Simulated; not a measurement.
Input and command of a calculation (plane waves; scalar-relativistic PAW potentials unless the input names others):

```yaml
crystal:
  lattice:
    - [3.5013998854, 0.0, 0.0]
    - [0.0, 3.5013998854, 0.0]
    - [0.0, 0.0, 7.8728753112]
  atoms:
    - { symbol: Ta, position: [0.5, 0.0, 0.2544589723] }
    - { symbol: Ta, position: [0.0, 0.5, 0.7455410277] }
    - { symbol: Si, position: [0.0, 0.0, 0.0] }
    - { symbol: Si, position: [0.5, 0.5, 0.0] }
    - { symbol: As, position: [0.5, 0.0, 0.6128065613] }
    - { symbol: As, position: [0.0, 0.5, 0.3871934387] }
basis:
  ecutwfc: 500
kpoints:
  mp_grid: { grid: [10, 10, 6] }
hamiltonian:
  xc: r2scan
  dispersion: d4
scf:
  occupations: { method: gaussian, width: 0.1 }
output:
  forces: true
  eigenvalues: true
  stress: true
```

```bash
dft run input.yaml --threads 1 --pin off --max-ram 2560MiB --backend cpu --events-out ev --progress --plain --runs-dir out
```

Abridged log:
```
Basis set: ecut = 500 eV, 2405 PW (Γ), exchange–correlation on 108×108×240 points (64 copies of the dense FFT grid, shifted against one another)
Bands: 39, of which v1, the nominal top of the filled ones, is band 32 counted from 1 (31 counted from 0)
Symmetry: 16 space group operations
k-points: 84 of 600
SCF iter   1: F=—  HF=-30899.985369 eV  |F-HF|=—  |Δ(HF+E_count)|=         —  Δρ=6.72e-3  dr2=1.34e-1  dr2_τ=5.70e-2  ethr=1.77e-3  ⟨swp⟩=6.3  Hψ=13813  notcnv=0
SCF iter   2: F=—  HF=-30900.113506 eV  |F-HF|=—  |Δ(HF+E_count)|=   1.28e-1  Δρ=4.43e-3  dr2=4.72e-2  dr2_τ=4.87e-4  ethr=2.09e-4  ⟨swp⟩=2.0  Hψ=5588  notcnv=0  defer=121
SCF iter   3: F=—  HF=-30900.115183 eV  |F-HF|=—  |Δ(HF+E_count)|=   1.68e-3  Δρ=1.48e-3  dr2=6.76e-3  dr2_τ=1.71e-4  ethr=7.37e-5  ⟨swp⟩=1.9  Hψ=3484  notcnv=0  defer=121
SCF iter   4: F=—  HF=-30900.114822 eV  |F-HF|=—  |Δ(HF+E_count)|=   3.61e-4  Δρ=4.63e-4  dr2=2.02e-4  dr2_τ=4.91e-6  ethr=1.06e-5  ⟨swp⟩=2.0  Hψ=3925  notcnv=0  defer=121
SCF iter   5: F=—  HF=-30900.114896 eV  |F-HF|=—  |Δ(HF+E_count)|=   7.37e-5  Δρ=1.39e-4  dr2=4.89e-5  dr2_τ=4.93e-6  ethr=3.15e-7  ⟨swp⟩=2.0  Hψ=4329  notcnv=0  defer=121
SCF iter   6: F=—  HF=-30900.114897 eV  |F-HF|=—  |Δ(HF+E_count)|=   5.46e-7  Δρ=5.69e-5  dr2=5.17e-6  dr2_τ=3.70e-7  ethr=7.65e-8  ⟨swp⟩=2.0  Hψ=5690  notcnv=0  defer=121
SCF iter   7: F=—  HF=-30900.114897 eV  |F-HF|=—  |Δ(HF+E_count)|=   6.34e-7  Δρ=1.24e-5  dr2=2.43e-7  dr2_τ=1.14e-8  ethr=8.08e-9  ⟨swp⟩=2.0  Hψ=5670  notcnv=0  defer=121
SCF iter   8: F=-30900.114897 eV  HF=-30900.114897 eV  |F-HF|=1.66e-9  |Δ(HF+E_count)|=   5.00e-8  Δρ=2.72e-6  dr2=9.14e-9  dr2_τ=5.61e-10  ethr=1.56e-10  ⟨swp⟩=10.0  Hψ=13944  notcnv=0
SCF 1 converged in 8 iterations: F = -30900.114897 eV  dr2 = 9.14e-9
SCF converged after 8 iterations
Free energy (F): -30900.114897 eV
Harris-Foulkes:  -30900.114897 eV  (|F-HF|=1.66e-9)
Internal energy: -30900.107783 eV  (E = F + TS)
E sigma→0 (E₀):  -30900.111340 eV
Entropy (-TS):   -0.007114 eV (-1.186 meV/atom)
Fermi energy:    15.544204 eV
  E_disp       = -0.894731  (pairwise vdW)
--- Forces (eV/Å), atoms counted from 1 ---
  atom   1  Ta     0.00000000     0.00000000    -0.00130031
  atom   2  Ta     0.00000000     0.00000000     0.00130031
  atom   3  Si     0.00000000     0.00000000     0.00000000
  atom   4  Si     0.00000000     0.00000000     0.00000000
  atom   5  As     0.00000000     0.00000000    -0.00081411
  atom   6  As     0.00000000     0.00000000     0.00081411
--- Stress (GPa, compression-positive) ---
       -1.357906       0.000000       0.000000
        0.000000      -1.357906       0.000000
        0.000000       0.000000      -1.371491
  P = ⅓ Tr σ = -1.3624 GPa (-13.624 kbar)
```

Apart from outputs, empty bands and the relaxation, which only the reference makes, the input differs from a reference run on usual settings in hamiltonian.dispersion: not typed → "d4". The reference, at the same geometry, ended its own course with pressure -0.03 GPa, largest force 0.002 eV/Å, no gap on the mesh. This run converged in 8 SCF iterations with an energy at zero smearing 149 meV/atom below the reference's (the Hamiltonian itself differs), pressure -1.36 GPa, largest force 0.001 eV/Å, no gap on the mesh.

The run took 48 s on 1 thread of Arm Neoverse V1, with other jobs on the host, peak memory 0.72 GiB.